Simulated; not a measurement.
The computed numbers are results of PBEsol, scalar-relativistic (no spin polarisation) in a plane-wave PAW code at 600 eV, Γ-centred 8×8×6 mesh, 0.05 eV Gaussian smearing. The datasets are the program's generated set soft_2.

A compound XP has these computed properties.

| Quantity | Value |
| --- | --- |
| Space group | P6_3/mmc (No. 194) at a tolerance of 0.01 Å |
| Conventional cell | a = 5.207 Å, b = 5.207 Å, c = 6.200 Å, α = 90.00°, β = 90.00°, γ = 120.00° |
| Volume | 36.39 Å³/atom |
| Band gap | 0.30 eV (band path included; the mesh alone gives 0.37 eV) |
| Smallest direct gap | 0.37 eV |
| f electrons (orthogonalised atomic orbitals) | X 0.40 |
| Formation energy from the elements (0 K, uncorrected) | -1.21 eV/atom |

Sites: X on 2c, P on 2d.

Task: Which element is X?
A. Fr
B. Pa
C. Ac
D. Th

Result: C. X is Ac, so the compound is AcP.

The structure was built from a prototype; whether the compound forms in it isn't claimed.

Scalar-relativistic only: spin–orbit splittings of the heavy atoms' levels are missing.

Time and hardware: the PBEsol single point behind this (4 atoms in its input) needed 1.8 min of wall time on 4 threads (processor not recorded). The program was a development build.
